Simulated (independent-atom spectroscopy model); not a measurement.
Simulated ion backscattering from a thin film (Rutherford cross sections with L'Ecuyer screening, mean atomic weights, no energy loss or resonances); ideal resolution, and atoms about as light as the ion give no peak. Conditions: 2.3 MeV ⁴He ions, scattering angle 150°.

Problem. Every element of the compound shows at least one peak. Which elements are present, and in what ratio?

```csv
energy (keV),relative intensity
194,0.77
885,26.8
1725,100.0
1759,39.2
```

In this model the signal per atom, relative to the largest, is 0.00656 for the peak at 194, 0.0856 for the peak at 885, 0.851 for the peak at 1725, 1.00 for the peak at 1759.

Solution. Li₃Cr₃FeO₈. Assignments: 194 Li, 885 O, 1725 Cr, 1759 Fe. Intensity over signal per atom gives Li 0.77/0.00656 ≈ 120, O 26.8/0.0856 ≈ 310, Cr 100.0/0.851 ≈ 120, Fe 39.2/1.00 ≈ 39, in the ratio 3 : 8 : 3 : 1.
